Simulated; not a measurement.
According to PBEsol (plane waves, PAW), B4C in the monoclinic phase (Cm; Pearson symbol mS30) relaxes to a = 8.742 Å, b = 5.580 Å, c = 5.028 Å, β = 118.7°. Its formation energy from the elements is -0.10 eV/atom, with no fitted shifts.

The Kohn–Sham gap is 2.82 eV (indirect). HSE06 on the same cell gives 3.75 eV. Electrons at the band edge weigh 0.33, 1.7, 4.0 mₑ (principal values). The hole mass is 0.36, 0.64, 1.3 mₑ (principal values).

The bulk modulus is 243 GPa. The elastic constants imply a Debye temperature near 1490 K. Born charges are B -0.20 to +2.47, C -1.86 to -0.67 e. The phonon dispersion is stable (no imaginary branch). Without the LO–TO term the highest mode at Γ lies at 1591 cm⁻¹.

The workflow started from a Materials Project entry (that database holds measured and hypothetical structures alike); the Crystallography Open Database copy checked does not list it. Whether it is the stable phase at ambient conditions was not checked. The PBEsol relaxation kept the symmetry of its start. The references are the lowest solids computed at this level, not always the standard phases.

Potentials: the earlier of the program's two PAW sets. The files were generated under PBE; for other functionals the program regenerates the frozen cores, and for LDA and PBEsol the local potential too.
